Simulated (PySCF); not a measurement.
## S8 (SMILES S1SSSSSSS1): properties at several levels of theory

```tsv
quantity	value	level	conditions
dipole moment	0.07 D	HF/def2-TZVP, PySCF	[1]
dipole moment	0.06 D	HF/def2-TZVP, PySCF	[2]
dipole moment	0.16 D	PBE/def2-TZVP, PySCF	[1]
highest occupied level	-9.27 eV	HF/def2-TZVP, PySCF	[1]
highest occupied level	-9.20 eV	HF/def2-TZVP, PySCF	[2]
highest occupied level	-5.54 eV	PBE/def2-TZVP, PySCF	[1]
orbital gap	10.56 eV	HF/def2-TZVP, PySCF	[1]
orbital gap	10.66 eV	HF/def2-TZVP, PySCF	[2]
orbital gap	2.27 eV	PBE/def2-TZVP, PySCF	[1]
```

[1] gas phase, geometry B3LYP-D3(BJ)/def2-SVP. [2] gas phase, geometry PBE0-D3(BJ)/def2-SVP.

The ring is in a Cs-symmetric conformer, not the D4d crown of the ground state, whose dipole moment is zero by symmetry. Levels differ between rows, so values are not all on one footing.
